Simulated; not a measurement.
Co3W and its competing phases

Method: DFT PBE, scalar-relativistic, plane waves, PAW. All cells share a 420 eV cutoff and Γ-centred k meshes spaced at most about 0.3 Å⁻¹ (about 0.25 or finer for metals, 2π included). Spin is collinear.

Energies over the elements count from the elements' standard structures at the same level, with no fitted energy shifts.

Temperature and zero-point effects are left out. Spin–orbit coupling, which can matter for W, is left out. The magnetic state reached may not be the lowest.

The competitors are the elements and 3 reference phases of this chemical system (from databases or known types: Co3W, CoW, CoW3), relaxed at the same level; some compounds that the Crystallography Open Database lists (Co7W6) aren't among them, so the margin is a lower bound.

The candidate was reached from: random cell.

```xyz
4
Lattice="4.7165 0.0000 0.0000 -2.3582 4.0846 0.0000 0.0000 0.0000 2.5771" Properties=species:S:1:pos:R:3 pbc="T T T"
Co    1.1791    2.0423    1.2886
Co    2.3582    0.0000    1.2886
Co   -1.1791    2.0423    1.2886
W     0.0000    0.0000    0.0000
```

Question: Where does it stand against these competitors?

Answer: Not the lowest form: another structure of the same formula lies lower. Its formation energy is 0.291 eV/atom. The lowest competing phase at this composition is this:

```json
{"phase": "Co3W", "space group": "P6_3/mmc (No. 194)", "source": "COD", "share of atoms": "1.0000", "ΔE_f (eV/atom)": "-0.090"}
```

The candidate lies 0.38 eV/atom above this phase. Its margin to the true hull is at least that. The candidate matches no cell in the subsets of the Crystallography Open Database and the Materials Project at hand. A phase this far over the hull is unlikely to be made. It carries parallel moments up to 1.0 μB, small opposite ones on other atoms.
